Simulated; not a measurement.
The relaxed structure here is a generated cell of Ti: the first start was made by placing the elements on the sites of a structure type, and the end was not matched to a known phase here, so it may be hypothetical. Known forms of Ti include space group No. 194.

The end point of a relaxation of Ti. Space group I4₁/amd (No. 141), AFLOW prototype A_tI4_141_a (A5, as in Sn). Method: r2SCAN (plane waves to 500 eV, PAW, scalar-relativistic).

```xyz
2
Lattice="-2.4747 2.4747 1.4015 2.4747 -2.4747 1.4015 2.4747 2.4747 -1.4015" Properties=species:S:1:pos:R:3 pbc="T T T"
Ti     0.0000     2.4747     0.7007
Ti     0.0000     0.0000     0.0000
```

* **Volume per atom**: 17.17 Å³
* **Band gap**: zero (metallic)
* **Density of states at the Fermi level**: about 1.3 states/eV/atom (0.05 eV Fermi–Dirac broadening, 19×19×19 k-mesh)
* **Shortest distances**: Ti–Ti 2.57 Å
* **k-mesh**: 19×19×19

Band energies at high-symmetry points (eV from the Fermi level; labels of this space group; no spin-orbit coupling), from −5 eV up to 1.4 eV:

```csv
point,energies
Γ,-2.73 -0.89 -0.41 0.38
X,-3.16 -3.16 -0.37 -0.37 0.61 0.61
M,-2.07 -2.07 0.16 0.16 0.28 0.28
Z,-1.51 -1.51 -0.66 -0.58 0.59 1.22
Z0,-1.51 -1.51 -0.66 -0.58 0.59 1.22
P,-1.93 -1.93 -1.30 -1.30 1.22 1.22
N,-2.34 -2.07 -1.10 -0.13 0.95
```

No spin polarisation in the result.

The run could not lose the symmetry of its start: the end is stationary, and may be a saddle point rather than a minimum.

All atoms sit on sites fixed by symmetry, so only the cell could relax.
